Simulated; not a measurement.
# PtI4: settings compared

The command:

```bash
dft run input.yaml --threads 1 --pin off --max-ram 2560MiB --backend cpu --events-out ev --progress --plain --runs-dir out
```

Input:

```yaml
crystal:
  lattice:
    - [5.93683159, 0.04788843, 0.33242271]
    - [0.04788843, 5.97870614, 0.11657773]
    - [0.33242271, 0.11657773, 6.08864111]
  atoms:
    - { symbol: Pt, position: [0.002053, 0.004081, 0.995682] }
    - { symbol: I, position: [0.244943, 0.237863, 0.272423] }
    - { symbol: I, position: [0.761007, 0.719209, 0.253726] }
    - { symbol: I, position: [0.2668, 0.763901, 0.724771] }
    - { symbol: I, position: [0.765117, 0.239713, 0.755725] }
kpoints:
  mp_grid: { grid: [3, 3, 3], shift: [0.5, 0.5, 0.0] }
magnetization:
  spin_polarized: false
scf:
  occupations: { method: methfessel_paxton, width: 0.0121 }
hamiltonian:
  pseudopotentials: { kind: paw }
  xc: r2scan
basis:
  ecutwfc: 500
output:
  forces: true
  stress: true
  eigenvalues: true
```

Origin of the cell: a known structure type with other elements, at an estimated volume, so it need not be a known compound.

Output of this run (shortened):

```
SCF iter   1: F=—  HF=-42647.757089 eV  Δρ=4.83e-3  dr2=5.14e-2  dr2_τ=2.60e-2
SCF iter   2: F=—  HF=-42647.764918 eV  S|Δr|=    0.00e0  Δρ=2.55e-3  dr2=1.54e-2  dr2_τ=6.75e-4  defer=45
SCF iter   3: F=—  HF=-42647.762693 eV  S|Δr|=    0.00e0  Δρ=1.23e-3  dr2=6.75e-3  dr2_τ=5.81e-5  defer=45
SCF iter   4: F=—  HF=-42647.762446 eV  S|Δr|=    0.00e0  Δρ=9.65e-4  dr2=4.46e-3  dr2_τ=3.17e-5  defer=45
SCF iter   5: F=—  HF=-42647.762066 eV  S|Δr|=    0.00e0  Δρ=7.32e-4  dr2=2.13e-3  dr2_τ=2.50e-5  defer=45
[… 4 lines left out …]
SCF iter  10: F=—  HF=-42647.761717 eV  S|Δr|=    0.00e0  Δρ=5.27e-5  dr2=1.48e-5  dr2_τ=9.75e-8  defer=45
SCF iter  11: F=—  HF=-42647.761716 eV  S|Δr|=    0.00e0  Δρ=2.94e-5  dr2=3.76e-6  dr2_τ=5.88e-8  defer=45
SCF iter  12: F=—  HF=-42647.761716 eV  S|Δr|=    0.00e0  Δρ=1.18e-5  dr2=7.83e-7  dr2_τ=8.52e-9  defer=45
SCF iter  13: F=—  HF=-42647.761716 eV  S|Δr|=    0.00e0  Δρ=7.41e-6  dr2=3.58e-7  dr2_τ=1.71e-9  defer=45
SCF iter  14: F=-42647.761716 eV  HF=-42647.761716 eV  S|Δr|=    0.00e0  Δρ=4.28e-6  dr2=8.63e-8  dr2_τ=1.40e-9
SCF 1 converged in 14 iterations: F = -42647.761716 eV  dr2 = 8.63e-8
SCF converged after 14 iterations
Stability not checked: this state was not tested for a lower state beside it, because cold or Methfessel-Paxton smearing, or corrected tetrahedra, fill the levels in a way that the test cannot read (fill_not_monotonic; […]
Free energy (F): -42647.761716 eV
Harris-Foulkes:  -42647.761716 eV  (|F-HF|=6.85e-8)
Internal energy: -42647.761374 eV  (E = F + TS)
E sigma→0 (E₀):  -42647.761630 eV
Entropy (-TS):   -0.000342 eV (-0.068 meV/atom)
Fermi energy:    4.478523 eV
--- Per-component energies (eV) ---
  E_band       = -2137.578744
  E_kinetic    = 1384.488611
  E_local      = -11922.553129  (includes V_loc(G=0)·N_el)
  E_nonlocal   = -162.393564
  E_hartree    = 5698.571180
  E_xc         = -727.129086
  E_vxc        = -887.873968  (∫ρ·V_xc dr)
  E_paw        = -28831.118021  (= ΣΔE_a)
  E_vpaw       = -2001.133853  (= ΣTr[D̂ρ^β])
  E_aug_tail   = 0.000030  (compensation charges beyond the density's cutoff)
  E_vtau       = 54.753360  (kinetic-family band-sum trace: ∫τ·v_τ [+ j·A + Jᵃ·Aᵃ] dr)
  E_ewald      = -8087.688113
  E_core_change = 0.060718  (= ΣΔE_core)
  E_smearing   = -0.000342  (= −TS)
  Σ components = -42647.761716   (vs F -42647.761716, Δ=0.00e0)
--- Forces (eV/Å), atoms counted from 1 ---
  atom   1  Pt     0.645380    -0.194097     0.684145
  atom   2  I     -0.505048    -0.483601    -0.759135
  atom   3  I      0.097722     0.322041    -0.019044
  atom   4  I     -0.207499     0.246908     0.232288
  atom   5  I     -0.030542     0.108817    -0.138315
  max |Σ_I F_I| component: 6.85e-5 eV/Å
--- Stress (GPa, compression-positive) ---
       -1.898294      -0.739252      -0.292917
       -0.739251      -2.023306      -0.855485
       -0.292918      -0.855486      -1.888929
  P = ⅓ Tr σ = -1.9368 GPa (-19.368 kbar)
```

The same input was run again with these changes:

1. `scf.occupations.width` 0.0121 → 0.15; `scf.mixing.algorithm` default → msr1; `scf.mixing.beta` default → 0.5
2. `scf.initial_density.chi_scale` default → 0.3; `scf.occupations.width` 0.0121 → default; `scf.occupations.method` methfessel_paxton → tetrahedron_uncorrected
3. `kpoints.mp_grid.grid` [3, 3, 3] → [1, 1, 1]
4. `basis.ecutrho_ratio` default → 12; `basis.ecutwfc` 500 → "550 eV"

```tsv
run	end	SCF iterations	P (GPa)	max force component (eV/Å)	moment (μB)	ΔE(σ→0) (meV/atom)
base	converged	14	-1.94	0.759	–	0
1	converged	10	-1.94	0.757	–	-0.03
2	converged	13	-1.89	0.729	–	4.95
3	converged	19	-2.58	0.938	–	-69.03
4	converged	14	-1.94	0.759	–	-0.63
```

Energies are compared only where functional, datasets, charge and starting cell are the same.

Not properties of the system: run 3 (too coarse or loose: `kpoints.mp_grid.grid` = [1, 1, 1]).

Caveats of the base run: no moments, though an odd count or open d shells may carry them; no spin-orbit coupling, though heavy elements are present; the k mesh is coarse if the cell is a metal.

The base run ran for 59 s on 1 thread of Arm Neoverse V1, on a shared host, peak memory 0.79 GiB, from the program's own first density.
